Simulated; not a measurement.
SiO2 in space group P3_221 (No. 154; Si on 3a, O on 6c), PBEsol (plane waves, PAW). The conduction-band minimum lies at Γ, with 1 equivalent valley. Second derivatives d²E/dk² of the lowest band at one valley (eV·Å²), along Cartesian directions:

| direction | d²E/dk² |
|---|---|
| [100] | 15.22 |
| [010] | 15.22 |
| [001] | 15.63 |
| [110] | 15.22 |
| [101] | 15.43 |
| [011] | 15.43 |

**Question.** Find the principal effective masses, the density-of-states mass and the conductivity mass.

**Answer.** Off-diagonal terms follow from H_xy = H[110] − (H_xx + H_yy)/2, and m*/mₑ = 7.620 eV·Å² over each eigenvalue: 0.49, 0.50, 0.50. One valley's DOS mass (m₁m₂m₃)^(1/3) = 0.50, conductivity mass 3/(Σ 1/mᵢ) = 0.50 mₑ.

**Question.** What effective density of states Nc follows at 300 K for parabolic valleys?

**Answer.** Nc = 2.509e19 × 1 × (0.50)^(3/2) ≈ 8.9e18 cm⁻³.

The cell was relaxed with PBEsol under the symmetry of its start.

Potentials: the earlier of the program's two PAW sets. The files were generated under PBE; for other functionals the program regenerates the frozen cores, and for LDA and PBEsol the local potential too.

Edges and masses are those of Kohn–Sham bands, whose gap is no quasiparticle gap.
